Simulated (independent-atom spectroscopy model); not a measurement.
**X-ray reflectivity of Pt / C / GaAs**

Calculated: specular X-ray reflectivity by Parratt recursion with Névot-Croce roughness and Henke factors; no beam divergence or background; θ is the grazing angle of incidence, not 2θ. Photon energy 6930.3 eV; layers from the top.

```
layer  density (g/cm³)  thickness (nm)  roughness of its top (nm)
   Pt            19.37            2.75                       0.27
    C             1.88            1.95                       0.23
 GaAs             5.32       substrate                       0.65
```

(θ (°), log₁₀ R): (0.100, -0.02), (0.150, -0.03), (0.200, -0.04), (0.250, -0.06), (0.300, -0.08), (0.350, -0.14), (0.400, -0.40), (0.450, -0.52), (0.500, -0.61), (0.550, -0.68), (0.600, -0.74), (0.650, -0.80), (0.700, -0.86), (0.750, -0.92), (0.800, -0.99), (0.850, -1.05), (0.900, -1.12), (0.950, -1.19), (1.000, -1.27), (1.050, -1.35), (1.100, -1.43), (1.150, -1.53), (1.200, -1.62), (1.250, -1.72), (1.300, -1.83), (1.350, -1.95), (1.400, -2.07), (1.450, -2.20), (1.500, -2.34), (1.550, -2.50), (1.600, -2.67), (1.650, -2.85), (1.700, -3.06), (1.750, -3.31), (1.800, -3.60), (1.850, -3.97), (1.900, -4.49), (1.950, -5.12), (2.000, -4.79), (2.050, -4.33), (2.100, -4.05), (2.150, -3.86), (2.200, -3.73), (2.250, -3.64), (2.300, -3.57), (2.350, -3.52), (2.400, -3.48), (2.450, -3.46), (2.500, -3.44), (2.550, -3.44)

The reflectivity stays below one half from 0.4° on. Away from its ends the grid shows 1 minimum deeper than 0.02 in log₁₀ R, and log₁₀ R is -3.4 at 2.55°.
